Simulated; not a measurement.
Question: BaSi in space group Cmcm (No. 63; Ba on 4c, Si on 4c) is relaxed with PBE (plane waves, PAW). What lattice parameters of the conventional cell result?

Answer: a = 5.028 Å, b = 12.119 Å, c = 4.143 Å.

Question: Give the free coordinates with the occupied sites.

Answer: In one choice of origin and axes:

```tsv
atom	site	symmetry	x	y	z
Ba	4c	m2m	0.0000	0.1395	0.2500
Si	4c	m2m	0.0000	0.4424	0.2500
```

Question: Is it a metal or does it have a gap at this level?

Answer: No gap at this level.

The workflow started from an entry of the Crystallography Open Database (COD). Its standing as an ambient phase is unchecked. The PBE relaxation kept the symmetry of its start; its stability against distortions is not shown here. Scalar-relativistic: spin–orbit coupling is off unless named, which matters more the heavier the elements.

Potentials: the later of the program's two PAW sets.
